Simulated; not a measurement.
The following input was run with an electronic-structure code.

```yaml
crystal:
  lattice:
    - [-2.0523498125, 2.0523498125, 4.5239600098]
    - [2.0523498125, -2.0523498125, 4.5239600098]
    - [2.0523498125, 2.0523498125, -4.5239600098]
  atoms:
    - { symbol: Cd, position: [0.75, 0.25, 0.5] }
    - { symbol: Cd, position: [0.25, 0.75, 0.5] }
    - { symbol: Cd, position: [0.5, 0.5, 0.0] }
    - { symbol: Ir, position: [0.0, 0.0, 0.0] }
basis:
  ecutwfc: 420
kpoints:
  mp_grid: { grid: [14, 14, 14] }
hamiltonian:
  xc: pbesol
scf:
  occupations: { method: gaussian, width: 0.1 }
output:
  forces: true
  stress: true
  eigenvalues: true
  populations: true
```

It can be run as
```bash
dft run input.yaml --threads 1 --pin off --backend cpu --events-out ev --progress --plain --runs-dir out  # memory cap (--max-ram) not shown
```

Computed with DFT PBEsol, scalar-relativistic, plane waves, PAW.

From the run's log, abridged:

```
Pseudopotentials: kind: paw
Pseudopotential: Cd, paw, valence charge 20, recommended cutoff 420 eV (normal)
Pseudopotential: Ir, paw, valence charge 17, recommended cutoff 420 eV (normal)
Functional definition: PBEsol
Crystal: 4 atoms, lattice volume = 76.222 Å³
Basis set: ecut = 420 eV, 1467 PW (Γ), exchange–correlation on 72×72×72 points (8 copies of the dense FFT grid, shifted against one another)
Bands: 47, of which v1, the nominal top of the filled ones, is band 39 counted from 1 (38 counted from 0)
Symmetry: 16 space group operations
Space group: I4/mmm (ITA 139), of the structure as read, at distance tolerance 4.2e-5 Å
k-points: 244 of 2744
Initial density: superposition of atomic densities (neutral atoms: chi_scale 0, normalization atom), corrected by the library's trained network
Initial wavefunctions: pseudopotential atomic-orbital guess
Functional: x = pbesol(κ = 0.804, μ = 0.12345679), c = pbesol(β = 0.046)
SCF iter   1: F=—  HF=-36350.755531 eV  |F-HF|=—  |Δ(HF+E_count)|=         —  Δρ=1.02e-2  dr2=1.21e-1  ethr=1.77e-3  ⟨swp⟩=6.2  Hψ=38769  notcnv=0  defer=117
SCF iter   2: F=—  HF=-36350.740976 eV  |F-HF|=—  |Δ(HF+E_count)|=   1.46e-2  Δρ=5.10e-3  dr2=3.65e-2  ethr=1.57e-4  ⟨swp⟩=1.0  Hψ=13423  notcnv=0  defer=129
SCF iter   3: F=—  HF=-36350.735365 eV  |F-HF|=—  |Δ(HF+E_count)|=   5.61e-3  Δρ=6.62e-4  dr2=7.16e-4  ethr=4.74e-5  ⟨swp⟩=2.0  Hψ=11748  notcnv=0  defer=129
SCF iter   4: F=—  HF=-36350.735279 eV  |F-HF|=—  |Δ(HF+E_count)|=   8.56e-5  Δρ=2.53e-4  dr2=1.00e-4  ethr=9.30e-7  ⟨swp⟩=2.0  Hψ=12628  notcnv=0  defer=129
SCF iter   5: F=—  HF=-36350.735255 eV  |F-HF|=—  |Δ(HF+E_count)|=   2.44e-5  Δρ=6.94e-5  dr2=5.02e-6  ethr=1.30e-7  ⟨swp⟩=2.2  Hψ=13781  notcnv=0  defer=129
SCF iter   6: F=—  HF=-36350.735247 eV  |F-HF|=—  |Δ(HF+E_count)|=   7.82e-6  Δρ=1.87e-5  dr2=4.47e-7  ethr=6.52e-9  ⟨swp⟩=2.6  Hψ=16780  notcnv=0  defer=129
SCF iter   7: F=-36350.735247 eV  HF=-36350.735247 eV  |F-HF|=1.18e-8  |Δ(HF+E_count)|=   9.15e-8  Δρ=4.53e-6  dr2=2.18e-8  ethr=1.30e-10  ⟨swp⟩=8.4  Hψ=44488  notcnv=0
SCF 1 converged in 7 iterations: F = -36350.735247 eV  dr2 = 2.18e-8
SCF converged after 7 iterations
Free energy (F): -36350.735247 eV
Harris-Foulkes:  -36350.735247 eV  (|F-HF|=1.18e-8)
Internal energy: -36350.725895 eV  (E = F + TS)
E sigma→0 (E₀):  -36350.730571 eV
Entropy (-TS):   -0.009352 eV (-2.338 meV/atom)
Fermi energy:    16.441610 eV
--- Per-component energies (eV) ---
  E_band       = -1251.582771
  E_kinetic    = 2136.605470
  E_local      = -9617.492444  (includes V_loc(G=0)·N_el)
  E_nonlocal   = 183.611135
  E_hartree    = 4428.030720
  E_xc         = -792.607067
  E_vxc        = -962.488058  (∫ρ·V_xc dr)
  E_paw        = -21126.918746  (= ΣΔE_a)
  E_vpaw       = -1847.882008  (= ΣTr[D̂ρ^β])
  E_aug_tail   = 0.000085  (compensation charges beyond the density's cutoff)
  E_ewald      = -11563.246212
  E_core_change = 1.291164  (= ΣΔE_core)
  E_smearing   = -0.009352  (= −TS)
--- Forces (eV/Å), atoms counted from 1 ---
  atom   1  Cd     0.00000000     0.00000000     0.00000000
  atom   2  Cd     0.00000000     0.00000000     0.00000000
  atom   3  Cd     0.00000000     0.00000000     0.00000000
  atom   4  Ir     0.00000000     0.00000000     0.00000000
--- Stress (GPa, compression-positive) ---
       -7.464847       0.000000       0.000000
        0.000000      -7.464847       0.000000
        0.000000       0.000000      -9.662324
  P = ⅓ Tr σ = -8.1973 GPa (-81.973 kbar)
--- Band table (eV; the first three rows and the last of 244) ---
  k-point 0: bands = ["-85.9778", "-85.9715", "-85.8691", "-74.5184", "-47.1042", "-47.1042", "-47.0583", "-47.0583", "-47.0303", "-47.0047", "-46.9923", "-46.9217", "-46.9217", "-31.3948", "-31.3837", "-31.3837", "6.9261", "7.1132", "7.1680", "7.6098", "7.6882", "7.6882", "7.8142", "7.8142", "7.9243", "8.0437", "8.2001", "8.4285", "8.5397", "8.5397", "8.5917", "9.0240", "14.2426", "14.6669", "14.8113", "14.8113", "15.6551", "15.8343", "19.4485", "20.4548", "20.4960", "20.4960", "20.7193", "20.7193", "21.8689", "22.2796", "24.5532"]
  k-point 1: bands = ["-85.9776", "-85.9717", "-85.8691", "-74.5184", "-47.1045", "-47.1017", "-47.0608", "-47.0581", "-47.0296", "-47.0050", "-46.9926", "-46.9218", "-46.9217", "-31.3948", "-31.3839", "-31.3838", "6.9600", "7.1576", "7.2041", "7.6585", "7.7060", "7.7116", "7.8066", "7.8132", "7.9524", "8.0644", "8.2127", "8.4015", "8.5005", "8.5409", "8.5668", "8.9673", "14.2824", "14.5568", "14.6431", "14.7343", "15.6742", "16.0624", "19.4044", "19.6819", "19.8627", "19.9634", "20.1775", "21.8384", "22.9261", "23.1375", "24.8443"]
  k-point 2: bands = ["-85.9772", "-85.9721", "-85.8691", "-74.5184", "-47.1054", "-47.0948", "-47.0678", "-47.0576", "-47.0278", "-47.0059", "-46.9936", "-46.9218", "-46.9214", "-31.3948", "-31.3845", "-31.3841", "7.0302", "7.2937", "7.3063", "7.5863", "7.7744", "7.7803", "7.8071", "7.9258", "8.0346", "8.1599", "8.2754", "8.3420", "8.3971", "8.4855", "8.4983", "8.8591", "14.2312", "14.4010", "14.5364", "14.5895", "15.2391", "16.8191", "18.8685", "19.0112", "19.1204", "19.4326", "19.5685", "23.3803", "23.5409", "24.5595", "24.7032"]
  k-point 243: bands = ["-85.9778", "-85.9715", "-85.8691", "-74.5184", "-47.1046", "-47.1046", "-47.0580", "-47.0580", "-47.0129", "-47.0097", "-47.0047", "-46.9216", "-46.9216", "-31.3952", "-31.3837", "-31.3837", "6.8950", "7.0049", "7.1720", "7.1720", "7.4065", "7.4987", "7.9568", "8.0760", "8.3378", "8.3378", "8.5831", "8.6501", "8.6501", "8.7983", "9.0239", "9.9255", "9.9260", "14.7354", "15.1808", "15.5064", "15.5064", "15.7974", "17.0329", "17.0329", "21.1684", "21.5835", "24.1143", "24.3098", "24.3098", "24.6921", "27.4904"]
--- Löwdin populations: 4 sites ---
  site symbol q [e]
     0     Cd     19.2792
     1     Cd     19.2792
     2     Cd     19.2018
     3     Ir     17.7745
  spilling = 0.019030 (of n_electrons = 77.000000)
```

Self-consistency was reached.

Spin–orbit coupling is left out, which can shift energies with elements as heavy as these.

Run time: the PBEsol single point behind this (4 atoms in its input) took 94 s of wall time on one thread (processor not recorded). The program was a development build.
